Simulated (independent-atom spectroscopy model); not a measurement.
Calculated thin-foil intensities (RBEB ionisation, xraylib yields and rates) for an ideal detector. Only a fixed set of main lines is modelled (Kα, Kβ; from Sc Lℓ, Lη, Lα, Lβ1-4,6,15, Lγ1-3; from Gd Mα and Mβ, which are rough), and Siegbahn partners within 80 eV are merged at their weighted mean. Lines under 0.5 % are left out. Conditions: 200 keV beam, spectrum up to 10 keV.

Question: Which composition gives this spectrum?

| energy (keV) | relative intensity |
| --- | --- |
| 0.525 | 100.0 |
| 2.010 | 38.8 |
| 2.136 | 1.7 |
| 2.996 | 79.2 |
| 3.147 | 46.3 |

In this model the signal per atom, relative to the largest, is 0.280 for the peak at 0.525, 0.490 for the peak at 2.010, 1.00 for the peak at 2.996.

A. ThP₂O₇
B. Th₄P₆O₂₃
C. Th₂P₂O₉
D. ThP₄O₁₂

Answer: C. Assignments: 0.525 O Kα1,2, 2.010 P Kα1,2, 2.136 P Kβ1,3, 2.996 Th Mα1,2, 3.147 Th Mβ. Intensity over signal per atom gives O 100.0/0.280 ≈ 360, P 38.8/0.490 ≈ 79, Th 79.2/1.00 ≈ 79, in the ratio 9 : 2 : 2.
